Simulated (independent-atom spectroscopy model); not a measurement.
ZnPd₂: calculated X-ray and electron spectroscopy data

Density 10.682 g/cm³ (from a DFT-relaxed cell); formula mass 278 g/mol; mass fractions Zn 23.5 %, Pd 76.5 %.

**Photoelectron survey.** Peak areas are calculated for a homogeneous solid (computed cross sections, dipole angular factors, TPP-2M paths, tabulated binding energies of the elements, no chemical shifts). The TPP-2M gap parameter is set to 0, which shortens the paths if the solid is an insulator. Listed are full shells bound by more than 14 eV, with kinetic energy above 150 eV and area above 1 % of the strongest (a doublet is listed only if both partners pass the cuts on binding and kinetic energy, and then whole if its stronger partner passes 1 %); Auger lines and the 2s levels of N, O and F are left out, and shallow levels are bands in real solids.

Conditions: photon energy 1253.6 eV, 90° between source and analyser.

Peaks as binding energy (eV) (assignment, relative intensity): 50.9 (Pd 4p3/2, 15.0), 55.7 (Pd 4p1/2, 7.6), 87.1 (Pd 4s, 7.2), 88.6 (Zn 3p3/2, 11.6), 91.4 (Zn 3p1/2, 6.0), 139.8 (Zn 3s, 6.2), 335.2 (Pd 3d5/2, 100.0), 340.5 (Pd 3d3/2, 68.6), 532.3 (Pd 3p3/2, 61.5), 559.9 (Pd 3p1/2, 29.3), 671.6 (Pd 3s, 20.6), 1021.8 (Zn 2p3/2, 39.4), 1044.9 (Zn 2p1/2, 19.0).

**Electron mean free paths.** Calculated: TPP-2M for λ, Dirac partial waves of free atoms for elastic scattering, and the effective attenuation length L = λ(1 − 0.738 ω), ω being the single-scattering albedo. The TPP-2M gap parameter is set to 0, which shortens the paths if the solid is an insulator. Both formulas are extrapolated above 2 keV.

TPP-2M valence count per formula unit: 32; free-electron plasmon energy 31.9 eV.

```
energy (eV)  inelastic λ (nm)  elastic (nm)  transport (nm)  albedo  attenuation length (nm)
        100             0.404         0.240           0.629   0.391                    0.287
        200             0.513         0.358           0.847   0.377                    0.370
        438             0.805         0.526            1.38   0.369                    0.586
        700              1.11         0.657            2.12   0.343                    0.828
        868              1.29         0.727            2.70   0.324                    0.984
       3000              3.36          1.36            13.2   0.203                     2.86
       5000              5.09          1.81            27.7   0.155                     4.51
       8000              7.51          2.42            56.6   0.117                     6.86
```

**X-ray optical constants.** Calculated from Henke scattering factors for independent atoms, n = 1 − δ + iβ; rough below about 100 eV and near edges. The attenuation length counts photoabsorption alone, and no critical angle is given where β exceeds 0.3 δ.

```
hν (eV)          δ          β  attenuation length (μm)  critical angle (°)
   67.1  1.047e-01  1.490e-01                  0.00987                   –
    159  2.548e-02  1.118e-02                   0.0555                   –
  183.3  1.957e-02  9.150e-03                   0.0588                   –
  392.4  2.821e-03  4.207e-03                   0.0598                   –
  524.9  3.226e-03  3.255e-03                   0.0577                   –
    846  1.986e-03  9.745e-04                    0.120                   –
  929.7  1.659e-03  7.256e-04                    0.146                   –
   1740  5.768e-04  1.347e-04                    0.421                1.95
 6403.8  4.712e-05  4.982e-06                     3.09               0.556
  14600  9.042e-06  3.578e-07                     18.9               0.244
```

The total electron density is 2.82 per Å³.

**Core-loss edges.** Calculated core-loss signals from Born partial cross sections, each subshell integrated from its own tabulated edge; fine structure, white lines and giant resonances are missing. Listed are K, p, d and f edges from 35 to 3200 eV; where a pair is split by more than 0.35 of the window only the lower edge is given, and overlap of windows is ignored.

Conditions: 300 keV beam, collection semi-angle 20 mrad, window 200 eV.

| edge (eV) | assignment | relative intensity | cross section (b) |
| --- | --- | --- | --- |
| 51 | Pd N2,3 | 100.0 | 86300 |
| 89 | Zn M2,3 | 18.4 | 31700 |
| 335 | Pd M4,5 | 33.6 | 29000 |
| 532 | Pd M2,3 | 4.3 | 3720 |
| 1022 | Zn L2,3 | 1.3 | 2320 |
| 3173 | Pd L3 | 0.11 | 94.1 |
